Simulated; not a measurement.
This is Sr set up in the hcp prototype, not its stable form at ambient conditions, which is fcc (space group No. 225).

A relaxed structure of Sr. Space group P6₃/mmc (No. 194), hcp (Mg type). Method: r2SCAN (plane waves to 500 eV, PAW, scalar-relativistic).

```xyz
2
Lattice="4.3034 0.0000 0.0000 -2.1517 3.7269 0.0000 0.0000 0.0000 7.1221" Properties=species:S:1:pos:R:3 pbc="T T T"
Sr     0.0000     2.4846     1.7805
Sr     2.1517     1.2423     5.3415
```

```yaml
volume_per_atom: 57.11 Å³
band_gap: zero (metallic)
Density of states at the Fermi level: about 1.1 states/eV/atom (0.05 eV Fermi–Dirac broadening, 13×13×7 k-mesh)
shortest_distances: Sr–Sr 4.303 Å (6 neighbours), 4.342 Å (6 neighbours)
k-mesh: 13×13×7
```

The run was done without spin polarisation.

The run could not lose the symmetry of its start.

All atoms sit on sites fixed by symmetry, so only the cell could relax.
